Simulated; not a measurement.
A window passes light between its electronic edge and the onset of multiphonon absorption; heavy ions push the second out, at a cost in hardness.

The yardstick is ZnS. The long-wave limit is put at 2 times the highest longitudinal optical frequency, where two-phonon absorption ends; thick plates already absorb at somewhat shorter wavelengths.

Computed with a plane-wave PAW program. gap: HSE06, on its own or a semilocal cell; ω_LO: PBE, linear response at the zone centre; ε∞: PBE, linear response, mean over directions (which differ by under 30 %); shear modulus: PBE, elastic tensor, Hill average. The HSE06 gaps are on its own cell throughout.

Started from generated or typed cells, with no claim that the phase is known: 4H-CdS. Runs started from generated or typed cells of the structure named: FeS2 (for some of its values); ZnS. Run without spin polarisation: FeS2. Spin–orbit coupling is left out unless named; it moves the gap of 4H-CdS by under 0.05 eV.

```tsv
crystal	E_g (eV)	ω_LO (cm⁻¹)	ε∞	shear modulus (GPa)
K2S (anti-fluorite)	3.29	223	3.10	9.7
4H-ZnS	3.32	327	5.91	33.0
FeS2 (Pnnm)	2.57	451	20.2	126
ZnS (zinc blende), reference	3.28	327	5.95	33.3
4H-CdS	2.14	279	6.17	17.4
```

Model: short edge = 1.2398 μm·eV/E_g; long limit = 10⁴/(2 ω_LO); octaves = log₂(long/short); Fresnel loss = ((n − 1)/(n + 1))², n = √ε∞.

Task: Compute short-wave edge, long-wave limit, octaves and loss per surface for 4H-CdS, showing the steps.

Result: 
- short-wave edge: 1.2398/2.14 = 0.5793 μm
- long-wave limit: 10⁴/(2 × 279) = 17.92 μm
- octaves: log₂(17.92/0.5793) = 5.0
- loss per surface: 100 × ((√6.17 − 1)/(√6.17 + 1))² = 18.1 %

Task: Put the candidates in order of long-wave limit, highest first.

Result: The same steps for every row:

| crystal | short-wave edge (μm) | long-wave limit (μm) | octaves | loss per surface (%) |
|---|---|---|---|---|
| K2S (anti-fluorite) | 0.3768 | 22.42 | 5.9 | 7.6 |
| 4H-ZnS | 0.3734 | 15.29 | 5.4 | 17.4 |
| FeS2 (Pnnm) | 0.4824 | 11.09 | 4.5 | 40.4 |
| ZnS (zinc blende), reference | 0.3780 | 15.29 | 5.3 | 17.5 |
| 4H-CdS | 0.5793 | 17.92 | 5.0 | 18.1 |

In order of long-wave limit, highest first: K2S (22.42 ± 0.67), 4H-CdS (17.92 ± 0.54), 4H-ZnS (15.29 ± 0.46) ≈ ZnS (15.29 ± 0.46), FeS2 (11.09 ± 0.33). The ± follows from allowances picked for this note (ω_LO 3 %), carried to first order and added in quadrature; ≈ joins neighbours closer than their two ± added in quadrature. On this figure 2 of 4 candidates do clearly better than the reference.

Stability in moist air and impurity bands are not computed, and an indirect edge absorbs weakly at first. ε∞ is the long-wavelength electronic value; dispersion raises indices towards the gap. HSE06 gaps come from coarse meshes and special points. For FeS2, HSE06 puts the gap far too high: real marcasite is opaque in visible light, so its window starts in the infrared, well beyond the short-wave edge given here, and spans fewer octaves. Where several phases of a formula are at hand, those over 0.1 eV/atom above the lowest were not drawn (by r²SCAN where it compared them, else by the largest value; a layered or molecular lowest phase counts only with a dispersion term); other phases could lie lower still. Crystals of Pb, Bi, Tl or Hg, those whose gap spin–orbit coupling moves by over 0.3 eV, and those of Te, I or Sb with no such test at hand were not drawn. Rows were sampled with a lean to familiar crystals, related or not, whatever their agreement with measurement; tables with many equal figures were not kept. Limits of the draw: gap over 1.2 eV, no hydrogen; for ε, a gap over 0.5 eV at its level, values under 300, no layered crystals; no unfamiliar magnets, and cubic perovskites only if shown or known to be stable. As a rule kept out of such tables: 4f compounds, open-shell compounds run without a Hubbard term, cells found unstable in the tests at hand, cells close to a higher symmetry, and runs set to a pressure or over 12 % in volume from the crystal's fullest run.
